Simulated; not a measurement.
The elements of this relaxed trial sheet are hidden behind letters. The sheet is periodic along a and b; c holds vacuum.

```
lattice vectors (Å)
   3.4064    0.0000    0.0000
  -1.7032    2.9500    0.0000
   0.0000    0.0000   30.3989
fractional positions
X 0.0000 0.0000 0.2931
Z 0.6667 0.3333 0.3498
Q 0.6667 0.3333 0.2435
```

The calculation used an electronic-structure code, DFT PBE, scalar-relativistic, plane waves, PAW. Cutoff 420 eV, Γ-centred 18×18×1 mesh (3-atom cell), Gaussian smearing of 0.10 eV, no spin polarisation.

| Item | Value |
| --- | --- |
| Layer group | p3m1 (No. 69) |
| In-plane cell | a = 3.406 Å, b = 3.406 Å, γ = 120.0° |
| Area per atom | 3.35 Å² |
| Thickness between the outermost nuclei | 3.23 Å |
| Energy over the elements | −0.94 eV/atom |
| Gap on the 18×18×1 mesh of the 3-atom cell | 0 eV (a metal) |

Energies are uncorrected and count from the elements' standard states at the same level.

Problem. X is a d-block element of period 6, Z is a p-block element of period 4 and Q is a p-block element of period 3. Which elements are they?

Solution. X = Ta, Z = Se, Q = S, so the formula is TaSeS. Ta at height 1.51 Å has 3 S at 2.48 Å and 3 Se at 2.62 Å; Se at height 3.23 Å has 3 Ta at 2.62 Å; S at height 0.00 Å has 3 Ta at 2.48 Å. Other elements may fit the hints; this set was computed.

These runs have no spin–orbit coupling, which can matter for Ta. An odd number of electrons in the primitive cell allows no gap without spin; a larger cell or a magnetic state could open one. The cell is a metal run without spin; a magnetic state may lie lower. A later test with randomly moved atoms came back to the same energy, though modes that don't fit the test's cell weren't probed.

Wall times with 3 atoms in the input, where recorded: PBE single point (3 runs), 4.8 to 16 s each; PBE cell relaxation, 63 s. They ran on one thread of Arm Neoverse V2. Launch command: `dft run input.yaml --threads 1 --pin off --max-ram 3072MiB --backend cpu --events-out ev --progress --plain --runs-dir out`. This isn't a like-for-like benchmark. The hosts were shared, and the program was a development build.
